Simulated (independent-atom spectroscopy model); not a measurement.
# Data sheet for Sr₂CdPt₂ from an independent-atom model

Density 9.054 g/cm³ (from a cell in the Crystallography Open Database); formula mass 678 g/mol; mass fractions Sr 25.9 %, Cd 16.6 %, Pt 57.6 %.

**X-ray optical constants.** Calculated from Henke scattering factors for independent atoms, n = 1 − δ + iβ; rough below about 100 eV and near edges. The attenuation length counts photoabsorption alone, and no critical angle is given where β exceeds 0.3 δ.

```
hν (eV)          δ          β  attenuation length (μm)  critical angle (°)
     97  4.560e-02  1.966e-02                   0.0517                   –
  183.3  7.021e-03  7.325e-03                   0.0735                   –
    195  6.406e-03  7.491e-03                   0.0675                   –
   1170  8.315e-04  2.682e-04                    0.314                   –
   6210  3.923e-05  4.994e-06                     3.18               0.508
 6930.3  3.146e-05  3.365e-06                     4.23               0.454
 9251.7  1.741e-05  1.181e-06                     9.03               0.338
12398.4  9.474e-06  8.093e-07                     9.83               0.249
17479.3  4.960e-06  4.437e-07                     12.7               0.180
22162.9  3.132e-06  1.877e-07                     23.7               0.143
```

The total electron density is 2.25 per Å³.

**Photoelectron survey.** Peak areas are calculated for a homogeneous solid (computed cross sections, dipole angular factors, TPP-2M paths, tabulated binding energies of the elements, no chemical shifts). The TPP-2M gap parameter is set to 0, which shortens the paths if the solid is an insulator. Listed are full shells bound by more than 14 eV, with kinetic energy above 150 eV and area above 1 % of the strongest (a doublet is listed only if both partners pass the cuts on binding and kinetic energy, and then whole if its stronger partner passes 1 %); Auger lines and the 2s levels of N, O and F are left out, and shallow levels are bands in real solids.

Conditions: photon energy 1486.7 eV, 54.7° between source and analyser.

```tsv
binding energy (eV)	assignment	relative intensity
20.1	Sr 4p3/2	5.3
21.6	Sr 4p1/2	2.8
38.9	Sr 4s	3.0
51.7	Pt 5p3/2	10.7
63.9	Cd 4p	11.5
65.3	Pt 5p1/2	4.5
71.2	Pt 4f7/2	87.2
74.5	Pt 4f5/2	68.5
101.7	Pt 5s	4.6
109.8	Cd 4s	3.4
134.2	Sr 3d5/2	29.1
136.0	Sr 3d3/2	20.0
270.0	Sr 3p3/2	39.8
280.3	Sr 3p1/2	20.4
314.6	Pt 4d5/2	100.0
331.6	Pt 4d3/2	67.9
358.7	Sr 3s	16.2
405.2	Cd 3d5/2	48.9
411.9	Cd 3d3/2	33.6
519.4	Pt 4p3/2	44.5
609.1	Pt 4p1/2	15.4
618.4	Cd 3p3/2	30.4
652.6	Cd 3p1/2	14.6
725.4	Pt 4s	12.5
772.0	Cd 3s	9.6
```

**Photon attenuation.** Calculated by the mixture rule from the Elam, Ravel and Sieber tables (narrow beam).

```tsv
hν (keV)	μ/ρ (cm²/g)	half-value layer (mm)	photo (%)	coherent (%)	incoherent (%)
5	600.8	0.00127	99.0	1.0	0.0
8.048	178.7	0.00428	97.5	2.5	0.0
10	102.0	0.00750	96.3	3.6	0.1
10.5	89.88	0.00852	96.0	3.9	0.1
14.5	112.4	0.00681	97.7	2.2	0.1
22.6	45.96	0.0167	96.7	3.1	0.2
30	27.03	0.0283	96.0	3.6	0.3
200	0.6153	1.24	77.6	6.9	15.5
300	0.2669	2.87	60.7	7.5	31.8
356	0.1987	3.85	52.3	7.3	40.4
```

**Electron-excited X-ray lines.** Simulated for a thin foil from relativistic binary-encounter-Bethe cross sections with tabulated yields, Coster-Kronig feeding and branching; no absorption or detector response. Only a fixed set of main lines is modelled (Kα, Kβ; from Sc Lℓ, Lη, Lα, Lβ1-4,6,15, Lγ1-3; from Gd Mα and Mβ, which are rough), and Siegbahn partners within 80 eV are merged at their weighted mean. Lines under 0.5 % are left out.

Conditions: 120 keV beam, spectrum up to 40 keV.

| energy (keV) | assignment | relative intensity |
| --- | --- | --- |
| 1.582 | Sr Lℓ | 2.7 |
| 1.649 | Sr Lη | 0.99 |
| 1.806 | Sr Lα1,2 | 67.2 |
| 1.872 | Sr Lβ1 | 28.8 |
| 1.943 | Sr Lβ3,4 | 4.0 |
| 2.050 | Pt Mα1,2 | 100.0 |
| 2.127 | Pt Mβ | 46.5 |
| 2.196 | Sr Lγ2,3 | 0.50 |
| 2.767 | Cd Lℓ | 1.2 |
| 3.133 | Cd Lα1,2 | 32.1 |
| 3.317 | Cd Lβ1 | 12.4 |
| 3.389 | Cd Lβ3,4 | 3.1 |
| 3.528 | Cd Lβ2,15 | 3.2 |
| 3.718 | Cd Lγ1 | 1.3 |
| 3.951 | Cd Lγ2,3 | 0.58 |
| 8.266 | Pt Lℓ | 2.9 |
| 9.362 | Pt Lα2 | 5.9 |
| 9.443 | Pt Lα1 | 52.1 |
| 9.975 | Pt Lη | 0.57 |
| 10.840 | Pt Lβ6 | 0.70 |
| 10.854 | Pt Lβ4 | 2.7 |
| 11.071 | Pt Lβ1 | 21.0 |
| 11.235 | Pt Lβ3 | 3.2 |
| 11.248 | Pt Lβ2,15 | 10.7 |
| 12.942 | Pt Lγ1 | 4.1 |
| 13.273 | Pt Lγ2 | 0.68 |
| 13.361 | Pt Lγ3 | 0.85 |
| 14.142 | Sr Kα1,2 | 33.9 |
| 15.832 | Sr Kβ1,3 | 5.4 |
| 16.085 | Sr Kβ2 | 0.69 |
| 22.984 | Cd Kα2 | 2.9 |
| 23.174 | Cd Kα1 | 5.4 |
| 26.083 | Cd Kβ1,3 | 1.5 |
